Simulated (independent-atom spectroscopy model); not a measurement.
**Angle-resolved photoemission from 5.8 nm C on SrTiO₃**

Simulated: angle-resolved photoelectron peak ratio of a uniform film on a substrate, with effective attenuation lengths from TPP-2M inelastic mean free paths (nominal band gaps) corrected for elastic scattering by the single-scattering albedo, Dirac-Hartree-Slater cross sections, magic-angle geometry in the dipole approximation. Angles are from the surface normal. Film C (1.98 g/cm³) on SrTiO₃ (5.12 g/cm³), photon energy 1486.7 eV, peaks C 1s (film) and O 1s (substrate).

Attenuation lengths: 2.90 nm for the film peak in the film, 2.39 nm for the substrate peak in the film and 1.58 nm in the substrate.

The ratio is R = R∞·[1 − exp(−d/(L_f cos θ))]/exp(−d/(L_s cos θ)), with L_f and L_s the first two lengths and R∞ = 1.225 the ratio of the bulk signals, which holds the third.

```
emission angle (°)  film/substrate ratio
                 0                  12.0
                10                  12.6
                20                  14.3
                30                  18.3
                40                  27.1
                45                  35.8
                50                  51.3
                55                  82.2
```
